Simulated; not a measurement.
Relaxed-ion elastic tensor of Te₂Pt in space group P-3m1 (No. 164; Te on 2d, Pt on 1a) in GPa (Voigt order), plane-wave PAW r²SCAN+D4; density 9.93 g/cm³, 25.11 Å³ per atom.

```
  161   51.3   30.0  -16.9    0.0    0.0
 51.3    161   30.0   16.9    0.0    0.0
 30.0   30.0   42.8    0.0    0.0    0.0
-16.9   16.9    0.0   29.5    0.0    0.0
  0.0    0.0    0.0    0.0   29.5  -16.9
  0.0    0.0    0.0    0.0  -16.9   54.8
```

Is the crystal mechanically stable?

Yes: the smallest eigenvalue of C is 21.1 GPa.

Work out the Voigt, Reuss and Hill averages.

K_V = 65.2, K_R = 41.0, K_H = 53.1; G_V = 39.6, G_R = 27.7, G_H = 33.7 GPa.

Give Young's modulus, Poisson's ratio, Pugh's ratio and the universal anisotropy index.

E = 9KG/(3K + G) = 83.4 GPa; ν = 0.24; K/G = 1.58 (brittle by the Pugh limit of 1.75); A_U = 5G_V/G_R + K_V/K_R − 6 = 2.75.

Estimate the sound speeds and the Debye temperature.

v_l = √((K + 4G/3)/ρ) = 3140 m/s, v_t = √(G/ρ) = 1840 m/s, mean 2040 m/s; Θ = (h/k)(3n/4πV)^(1/3) v_m = 208 K.

How much does each axis shrink under pressure?

Linear compressibilities β_i = Σ_j S_ij (j = 1 to 3): x 1.8, y 1.8, z 21 per TPa.

The r²SCAN+D4 relaxation kept the symmetry of its start; of distortions, only those at the zone centre were tested. The run is not spin-polarised. As this level gives no gap, shear constants depend on the k-mesh and smearing (Fermi–Dirac, 0.1 eV here). Spin–orbit coupling is left out wherever it is not named.

Potentials: the later of the program's two PAW sets.
